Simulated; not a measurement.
## How far is this Be₂Cd₂S from the hull?

Theory: DFT PBE, scalar-relativistic, plane waves, PAW. Settings: cutoff 420 eV, Γ-centred meshes spaced at most about 0.3 Å⁻¹, and about 0.25 Å⁻¹ or finer for metals (2π included), Gaussian smearing. No spin polarisation.

Energies over the elements count from the elements' standard structures at the same level, with no fitted energy shifts.

These are static total energies at zero pressure. Weakly bound directions are ill-defined at this level, which has no dispersion term (Be2Cd2S P4mm). The reference form of S is held partly by dispersion forces, which this level lacks.

The competitors are the elements and 4 reference phases of this chemical system (from databases or known types: BeS, Cd2S, CdS, CdS2), relaxed at the same level; other known phases may be missing.

The candidate was reached from: random cell.

```cif
data_structure
_symmetry_space_group_name_H-M 'P4mm'
_symmetry_Int_Tables_number 99
_cell_length_a 3.7504
_cell_length_b 3.7504
_cell_length_c 7.9274
_cell_angle_alpha 90.000
_cell_angle_beta 90.000
_cell_angle_gamma 90.000
_cell_volume 111.51
loop_
_atom_site_label
_atom_site_type_symbol
_atom_site_symmetry_multiplicity
_atom_site_Wyckoff_symbol
_atom_site_fract_x
_atom_site_fract_y
_atom_site_fract_z
_atom_site_occupancy
Be1 Be 2 c 0.50000 0.00000 0.74998 1
Cd1 Cd 2 c 0.50000 0.00000 0.08557 1
S1 S 1 a 0.00000 0.00000 0.60909 1
```

The lowest competing mixture at this composition:

```json
{"phase": "Be", "space group": "-", "source": "element", "share of atoms": "0.2000", "ΔE_f (eV/atom)": "0.000"}
{"phase": "Cd", "space group": "-", "source": "element", "share of atoms": "0.4000", "ΔE_f (eV/atom)": "-0.0060"}
{"phase": "BeS", "space group": "F-43m (No. 216)", "source": "COD", "share of atoms": "0.4000", "ΔE_f (eV/atom)": "-1.070"}
```

The lowest database cell of Cd (-0.0060) lies slightly below the reference, hence the non-zero entry.

Problem. What are the hull's energy here, the candidate's formation energy and its margin?

Solution. The hull lies at -0.430 eV/atom, the weighted sum of the last column. The candidate has 0.246 eV/atom, which is 0.68 eV/atom above it. The candidate matches no cell in the subsets of the Crystallography Open Database and the Materials Project at hand. The margin is far too high for a likely synthesis. Shaken at random and relaxed again it fell by 0.32 eV/atom, so it probably isn't a firm minimum.
